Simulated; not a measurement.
Simulated powder pattern, Cu Kα, λ = 1.54184 Å (kinematic, ideal powder, no thermal factors, no anomalous dispersion; the 30 strongest lines at most, above 1 %, up to 2θ = 90°):

| 2θ (°) | I/Imax (%) |
|---|---|
| 36.46 | 81 |
| 42.36 | 100 |
| 61.45 | 60 |
| 73.61 | 32 |
| 77.47 | 19 |

The pattern belongs to a structure relaxed with r²SCAN in a plane-wave PAW code.

Q: Pick the material that matches.
(A) RuO2, rutile
(B) ZnO, rock salt
(C) GeO2, rutile
(D) GeTe, R3m (Ge on 3a, Te on 3a)

A: B, ZnO, rock salt

Q: Give the lattice parameters.

A: a = 4.268 Å.

Space group Fm-3m (rock salt). This is a known high-pressure phase of the composition, computed here at zero pressure and temperature. Symmetry was held in the r²SCAN relaxation; whether a distortion lowers the energy is not shown.

Potentials: the earlier of the program's two PAW sets.
